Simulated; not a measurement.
TiPbO3:
```xyz
5
Lattice="3.9356 0.0000 0.0000 0.0000 3.9356 0.0000 0.0000 0.0000 3.9356" Properties=species:S:1:pos:R:3 pbc="T T T"
Ti     1.9678     1.9678     1.9678
Pb     0.0000     0.0000     0.0000
O      1.9678     0.0000     1.9678
O      0.0000     1.9678     1.9678
O      1.9678     1.9678     0.0000
```

Plane-wave PAW r²SCAN gives a gap of 1.93 eV without spin–orbit coupling, maximum at X, minimum at Γ.

**Question.** What happens when spin–orbit coupling is switched on?

**Answer.** The gap falls by 0.04 eV, to 1.89 eV; maximum at X, minimum at Γ.

**Question.** Give the electron effective mass with spin–orbit coupling, band 1 of 2 at the edge.

**Answer.** 1.5 along [100], 0.95 along [110], 0.75 along [111] (mₑ).

**Question.** Give the electron effective mass with spin–orbit coupling, band 2 of 2 at the edge.

**Answer.** 0.48 along [100], 0.57 along [110], 0.69 along [111] (mₑ).

**Question.** Give the hole effective mass with spin–orbit coupling.

**Answer.** 0.23, 0.75, 0.75 mₑ (principal values).

Space group Pm-3m (cubic perovskite). This is a known high-temperature phase of the composition, computed here at zero pressure and temperature. The r²SCAN relaxation kept the symmetry of its start. At this level the phase is dynamically unstable (imaginary phonons). The run is not spin-polarised.

Potentials: the earlier of the program's two PAW sets.
